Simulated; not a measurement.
CoPdO$_{2}$:
```cif
data_Co3O6Pd3
_chemical_formula_sum 'Pd3 Co3 O6'
_space_group_name_H-M_alt 'R-3m :H'
_space_group_IT_number 166
_space_group_name_Hall '-R 3 2"'
_cell_length_a 2.81437
_cell_length_b 2.81437
_cell_length_c 17.63580
_cell_angle_alpha 90.000
_cell_angle_beta 90.000
_cell_angle_gamma 120.000
loop_
_atom_site_label
_atom_site_type_symbol
_atom_site_symmetry_multiplicity
_atom_site_Wyckoff_symbol
_atom_site_fract_x
_atom_site_fract_y
_atom_site_fract_z
_atom_site_occupancy
Pd1 Pd 3 a 0.00000 0.00000 0.00000 1
Co1 Co 3 b 0.00000 0.00000 0.50000 1
O1 O 6 c 0.00000 0.00000 0.11258 1
```
(The calculation used a cell of 4 atoms; values per cell refer to that cell.)

Relaxed with the unnamed program at the PBEsol level (PAW). Indices refer to the conventional cell of R-3m, a = 2.8144 Å, b = 2.8144 Å, c = 17.6358 Å, α = 90.00°, β = 90.00°, γ = 120.00°.

Task: Simulate the powder diffraction pattern (Fe Kα, λ = 1.93735 Å; lines above 1 %) up to 2θ = 90°.

Result: Simulated powder pattern, Fe Kα, λ = 1.93735 Å (kinematic, ideal powder, no thermal factors, no anomalous dispersion; the 30 strongest lines at most, above 1 %, up to 2θ = 90°):

| 2θ (°) | d (Å) | I/Imax (%) | hkl |
|---|---|---|---|
| 18.97 | 5.879 | 8.6 | (0003) |
| 38.48 | 2.939 | 51 | (0006) |
| 47.31 | 2.414 | 18 | (1 0 -1 1) |
| 48.70 | 2.349 | 100 | (0 1 -1 2) |
| 54.02 | 2.133 | 47 | (1 0 -1 4) |
| 59.25 | 1.960 | 3.6 | (0009) |
| 67.14 | 1.752 | 3.7 | (1 0 -1 7) |
| 72.67 | 1.635 | 37 | (0 1 -1 8) |
| 82.47 | 1.470 | 5.6 | (0 0 0 12) |
| 85.37 | 1.429 | 23 | (1 0 -1 10) |
| 87.00 | 1.407 | 24 | (1 1 -2 0) |

The PBEsol relaxation kept the symmetry of its start. The workflow began spin-polarised and lost its moments. No Hubbard U is applied.

Potentials: the later of the program's two PAW sets.
